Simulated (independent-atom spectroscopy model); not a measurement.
k-ratios are calculated against notional pure-element standards by Monte Carlo with 8000 tracks; absorption is included, secondary fluorescence is not, and H to Be give no line.

Q: At 25 keV and take-off angle 40° a compound of density 7.8 g/cm³ gives the k-ratios Sr Lα 0.0770, Ag Lα 0.527, Sb Lα 0.227. It holds only these elements. What is its simplest formula?

A: The composition follows by iterating the matrix correction: SrAg₄Sb₂, with mass fractions Sr 11.5 %, Ag 56.6 %, Sb 31.9 %. The matrix corrections, mass fraction over k-ratio, are Sr 1.49, Ag 1.07, Sb 1.41; the escaping fractions of the generated X-rays are Sr 0.40, Ag 0.69, Sb 0.58.

Run: 1.1 s of CPU time on 1 thread of Intel(R) Xeon(R) Processor @ 2.60GHz (shared host), peak memory 0.87 GiB. The time includes the standards where they had not yet been cached.
